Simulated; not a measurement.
Rb$_{2}$InAgCl$_{6}$:
```yaml
crystal:
  lattice:
    - [0.00000, 5.27897, 5.27897]
    - [5.27897, 0.00000, 5.27897]
    - [5.27897, 5.27897, 0.00000]
  atoms:
    - { symbol: Rb, position: [0.75000, 0.75000, 0.75000] }
    - { symbol: Rb, position: [0.25000, 0.25000, 0.25000] }
    - { symbol: In, position: [0.00000, 0.00000, 0.00000] }
    - { symbol: Ag, position: [0.50000, 0.50000, 0.50000] }
    - { symbol: Cl, position: [0.75780, 0.24220, 0.24220] }
    - { symbol: Cl, position: [0.24220, 0.75780, 0.75780] }
    - { symbol: Cl, position: [0.24220, 0.75780, 0.24220] }
    - { symbol: Cl, position: [0.75780, 0.24220, 0.75780] }
    - { symbol: Cl, position: [0.24220, 0.24220, 0.75780] }
    - { symbol: Cl, position: [0.75780, 0.75780, 0.24220] }
```

Relaxed with PBE. Special points in fractions of this cell's reciprocal vectors: Γ (0.000, 0.000, 0.000); X (0.500, 0.000, 0.500); U (0.625, 0.250, 0.625); K (0.375, 0.375, 0.750); L (0.500, 0.500, 0.500); W (0.500, 0.250, 0.750).

### Question
List the band energies nearest the valence-band maximum at these points for PBE (plane waves, PAW).

### Answer
In eV from the valence-band maximum; about four levels below and three above (degenerate sets whole), none deeper than 8.9 eV; points with the same levels are listed once.

```json
[
 {"k": "Γ", "below": "-0.91 -0.91 -0.91 0.00 0.00", "above": "0.98 4.60 5.38 5.38 5.38"},
 {"k": "X", "below": "-0.96 -0.96 -0.93 0.00", "above": "3.35 5.57 6.22"},
 {"k": "U", "below": "-1.03 -0.99 -0.98 -0.26", "above": "3.35 4.70 6.37"},
 {"k": "L", "below": "-1.15 -1.14 -1.14 -0.53 -0.53", "above": "2.68 3.90 5.94"},
 {"k": "W", "below": "-1.04 -1.04 -0.96 -0.85 -0.41", "above": "3.42 4.74 6.52 6.52"}
]
```

Space group Fm-3m. The first step of the workflow began from a Materials Project structure, measured or hypothetical; the Crystallography Open Database copy checked does not list it. Its standing as an ambient phase is unchecked. The cell was relaxed with PBE under the symmetry of its start; whether a distortion lowers the energy is not shown. The run is not spin-polarised. Spin–orbit coupling is left out wherever it is not named.

Potentials: the later of the program's two PAW sets.
